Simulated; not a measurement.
# Data sheet: LaSb (DFT)

LaSb:
```yaml
crystal:
  lattice:
    - [0.00000, 3.27455, 3.27455]
    - [3.27455, 0.00000, 3.27455]
    - [3.27455, 3.27455, 0.00000]
  atoms:
    - { symbol: La, position: [0.00000, 0.00000, 0.00000] }
    - { symbol: Sb, position: [0.50000, 0.50000, 0.50000] }
```

Space group Fm-3m (No. 225), rock salt; conventional cell a = 6.549 Å, b = 6.549 Å, c = 6.549 Å, α = 90.00°, β = 90.00°, γ = 90.00°.

Method: the unnamed program at the PBE level (PAW). Structure relaxed to zero pressure with the same functional. Other levels are named where they apply.

**Cell and energy**

```
Quantity                                                      Result
-----------------------------------------------------  -------------
Volume per atom                                             35.11 Å³
Density                                                   6.16 g/cm³
Formation energy from the elements (no fitted shifts)  -1.28 eV/atom
```

**Electronic structure**

```
Property                                                                    Result
------------------------------------  --------------------------------------------
Electronic character                                             metallic (no gap)
Density of states at the Fermi level  0.09 states/eV per atom (mean over ±0.08 eV)
```

**Mechanics**

```
Quantity                               Value
----------------------------------  --------
Bulk modulus (Birch–Murnaghan fit)  51.8 GPa
Pressure derivative B′                   4.2
```

The workflow started from an entry of the Crystallography Open Database (COD). Whether it is the stable phase at ambient conditions was not checked. Symmetry was held in the PBE relaxation; whether a distortion lowers the energy is not shown. The references are the lowest solids computed at this level, not always the standard phases. Scalar-relativistic: spin–orbit coupling is off unless named, which matters more the heavier the elements.

Potentials: the later of the program's two PAW sets.
